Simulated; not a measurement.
Input file for the program:

Input:
```yaml
crystal:
  lattice:
    - [-1.5792557202, 2.2097682977, 4.4745674897]
    - [1.5792557202, -2.2097682977, 4.4745674897]
    - [1.5792557202, 2.2097682977, -4.4745674897]
  atoms:
    - { symbol: Ti, position: [0.5, 0.0, 0.5] }
    - { symbol: Mo, position: [0.7568420722, 0.7568420722, 0.0] }
    - { symbol: Mo, position: [0.2431579278, 0.2431579278, 0.0] }
    - { symbol: Mo, position: [0.0, 0.5, 0.5] }
kpoints:
  mp_grid: { grid: [16, 16, 16] }
  band_path:
    path:
      - [[0.0, 0.0, 0.0], [0.5, 0.5, -0.5], [0.2811417347, 0.7188582653, -0.2811417347]]  # Γ-X-F_2
      - [[-0.2811417347, 0.2811417347, 0.2811417347], [0.0, 0.0, 0.0], [0.3109721291, -0.3109721291, 0.3109721291]]  # Σ_0-Γ-Y_0
      - [[0.6890278709, 0.3109721291, -0.3109721291], [0.5, 0.5, -0.5]]  # U_0-X
      - [[0.0, 0.0, 0.0], [0.0, 0.5, 0.0], [0.25, 0.25, 0.25], [0.5, 0.0, 0.0], [0.0, 0.0, 0.0], [0.0, 0.0, 0.5], [0.25, 0.25, 0.25]]  # Γ-R-W-S-Γ-T-W
    npoints: 10
hamiltonian:
  xc: r2scan
  pseudopotentials: { kind: paw }
scf:
  n_extra_bands: 8
  convergence: { dr2_threshold: 0.0000000001 }
  occupations: { method: gaussian, width: 0.1 }
checkpoint: { write: metal.run }
output:
  forces: true
  stress: true
  eigenvalues: true
  cutoff_correction: 700 eV
  dos:
    e_range: [-15.0, 12.0]
    de: 0.05
    nscf_kmesh: { grid: [24, 24, 24] }
    projected: { site_lists: { cell: [Mo, Ti] } }
```

Output (shortened):

```
Pseudopotential: Ti, paw, valence charge 12
Pseudopotential: Mo, paw, valence charge 14
Functional definition: r2SCAN
Crystal: 4 atoms, lattice volume = 62.461 Å³
Basis set: ecut = 500 eV, 1573 PW (Γ), exchange–correlation on 160×160×160 points (64 copies of the dense FFT grid, shifted against one another)
Bands: 35, of which v1, the nominal top of the filled ones, is band 27 counted from 1 (26 counted from 0)
Symmetry: 8 space group operations
Space group: Immm (ITA 71), of the structure as read, at distance tolerance 4.0e-5 Å
k-points: 621 of 4096
SCF iter   1: F=—  HF=-17407.703675 eV  |F-HF|=—  |Δ(HF+E_count)|=         —  Δρ=1.33e-2  dr2=1.22e-1  dr2_τ=6.02e-2  ethr=1.77e-3  ⟨swp⟩=4.9  Hψ=74863  notcnv=0
preconditioner: auto → Kerker (q_TF=auto, 2.663 Å⁻¹)
SCF iter   2: F=—  HF=-17407.725205 eV  |F-HF|=—  |Δ(HF+E_count)|=   2.15e-2  Δρ=6.37e-3  dr2=2.73e-2  dr2_τ=4.60e-3  ethr=2.27e-4  ⟨swp⟩=2.0  Hψ=38971  notcnv=0  defer=1381
SCF iter   3: F=—  HF=-17407.724167 eV  |F-HF|=—  |Δ(HF+E_count)|=   1.04e-3  Δρ=3.37e-3  dr2=5.84e-3  dr2_τ=4.32e-4  ethr=5.06e-5  ⟨swp⟩=2.0  Hψ=28451  notcnv=0  defer=1381
SCF iter   4: F=—  HF=-17407.723945 eV  |F-HF|=—  |Δ(HF+E_count)|=   2.22e-4  Δρ=1.36e-3  dr2=8.21e-4  dr2_τ=4.58e-5  ethr=1.08e-5  ⟨swp⟩=2.4  Hψ=26324  notcnv=0  defer=1381
SCF iter   5: F=—  HF=-17407.724017 eV  |F-HF|=—  |Δ(HF+E_count)|=   7.22e-5  Δρ=4.05e-4  dr2=1.99e-4  dr2_τ=1.86e-5  ethr=1.52e-6  ⟨swp⟩=2.8  Hψ=36607  notcnv=0  defer=1381
SCF iter   6: F=—  HF=-17407.724010 eV  |F-HF|=—  |Δ(HF+E_count)|=   7.21e-6  Δρ=1.12e-4  dr2=7.74e-6  dr2_τ=6.36e-7  ethr=3.68e-7  ⟨swp⟩=2.1  Hψ=25241  notcnv=0  defer=1381
SCF iter   7: F=—  HF=-17407.724010 eV  |F-HF|=—  |Δ(HF+E_count)|=   2.53e-7  Δρ=3.71e-5  dr2=1.35e-6  dr2_τ=4.86e-8  ethr=1.43e-8  ⟨swp⟩=2.0  Hψ=27031  notcnv=0  defer=1381
SCF iter   8: F=—  HF=-17407.724011 eV  |F-HF|=—  |Δ(HF+E_count)|=   1.09e-6  Δρ=9.63e-6  dr2=1.11e-7  dr2_τ=3.63e-9  ethr=2.50e-9  ⟨swp⟩=2.0  Hψ=25680  notcnv=0  defer=1389
SCF iter  10: F=-17407.724011 eV  HF=-17407.724011 eV  |F-HF|=7.28e-12  |Δ(HF+E_count)|=  9.46e-11  Δρ=2.04e-7  dr2=2.19e-11  dr2_τ=3.12e-12  ethr=1.00e-12  ⟨swp⟩=7.5  Hψ=92124  notcnv=0
SCF 1 converged in 10 iterations: F = -17407.724011 eV  dr2 = 2.19e-11
NSCF: frozen V_eff on 114 k-points
NSCF: frozen V_eff on 1963 k-points
WARN: pass on a band path, mesh or list of k-points …
SCF converged after 10 iterations
Free energy (F): -17407.724011 eV
Harris-Foulkes:  -17407.724011 eV  (|F-HF|=7.28e-12)
Internal energy: -17407.711558 eV  (E = F + TS)
E sigma→0 (E₀):  -17407.717785 eV
Entropy (-TS):   -0.012453 eV (-3.113 meV/atom)
Estimated correction to a cutoff of 700 eV: -0.011038 eV
Fermi energy:    19.144449 eV
--- Per-component energies (eV) ---
  E_band       = -358.367736
  E_kinetic    = 1595.619196
  E_local      = -3120.818980  (includes V_loc(G=0)·N_el)
  E_nonlocal   = 435.005111
  E_hartree    = 1094.632435
  E_xc         = -629.445123
  E_vxc        = -903.515953  (∫ρ·V_xc dr)
  E_paw        = -10708.806930  (= ΣΔE_a)
  E_vpaw       = -614.346836  (= ΣTr[D̂ρ^β])
  E_aug_tail   = 0.000112  (compensation charges beyond the density's cutoff)
  E_vtau       = 60.424707  (kinetic-family band-sum trace: ∫τ·v_τ [+ j·A + Jᵃ·Aᵃ] dr)
  E_ewald      = -6072.980311
  E_core_change = -0.917068  (= ΣΔE_core)
  E_smearing   = -0.012453  (= −TS)
  E_closure    = 0.000000  (closes the sum)
  Σ components = -17407.724011   (vs F -17407.724011, Δ=0.00e0)
  [band-id]    e_kinetic+e_local+e_nonlocal+2·e_hartree+e_vxc+e_vpaw+e_augmentation_tail+e_vtau = -358.367773   (vs E_band -358.367736, Δ=-3.69e-5)
--- Forces (eV/Å), atoms counted from 1 ---
  atom   1  Ti     0.00000000     0.00000000     0.00000000
  atom   2  Mo     0.00000000     0.00000000    -0.00018670
  atom   3  Mo     0.00000000     0.00000000     0.00018670
  atom   4  Mo     0.00000000     0.00000000     0.00000000
  max |Σ_I F_I| component: 0.0 eV/Å
--- Stress (GPa, compression-positive) ---
       -0.000768       0.000000       0.000000
        0.000000      -0.000131       0.000000
        0.000000       0.000000      -0.000396
  P = ⅓ Tr σ = -0.0004 GPa (-0.004 kbar)
--- Band table (eV; the first three rows and the last of 621) ---
  k-point 0: bands = ["-43.4821", "-43.1894", "-43.0444", "-39.5901", "-17.3420", "-17.2961", "-16.8248", "-16.5831", "-16.5708", "-16.5240", "-16.1380", "-16.0794", "-16.0557", "-14.7622", "-14.6975", "-14.6396", "12.1506", "14.4408", "15.0430", "16.1282", …
  k-point 1: bands = ["-43.4756", "-43.1935", "-43.0443", "-39.5899", "-17.3200", "-17.2850", "-16.8269", "-16.6408", "-16.5665", "-16.4828", "-16.1537", "-16.0801", "-16.0761", "-14.7629", "-14.7078", "-14.6493", "12.2829", "14.5583", "15.1645", "16.1724", …
  k-point 2: bands = ["-43.4569", "-43.2051", "-43.0439", "-39.5891", "-17.2832", "-17.2387", "-16.8189", "-16.7395", "-16.5391", "-16.4661", "-16.2178", "-16.0986", "-16.0840", "-14.7651", "-14.7418", "-14.6661", "12.6641", "14.8866", "15.5201", "16.1674", …
  k-point 620: bands = ["-43.4472", "-43.2386", "-43.0308", "-39.5912", "-17.3899", "-16.9565", "-16.9295", "-16.8153", "-16.5292", "-16.2844", "-16.2638", "-16.1624", "-16.0569", "-14.7939", "-14.7035", "-14.6366", "14.0102", "14.1004", "14.5689", "14.5704", …
```

Cost: about 9 core-minutes (a rough figure) on shared cores.

The workflow started from a Materials Project entry (that database holds measured and hypothetical structures alike); the Crystallography Open Database copy checked does not list it. With Ti and Mo taken as one species the cell is close to the higher symmetry Im-3m, so it may be an ordered model of a mixed-site phase. Its standing as an ambient phase is unchecked. The r²SCAN relaxation kept the symmetry of its start; its stability against distortions is not shown here. The run is not spin-polarised. Scalar-relativistic: spin–orbit coupling is off unless named, which matters more the heavier the elements.

Potentials: the later of the program's two PAW sets.

The program is a plane-wave DFT code.
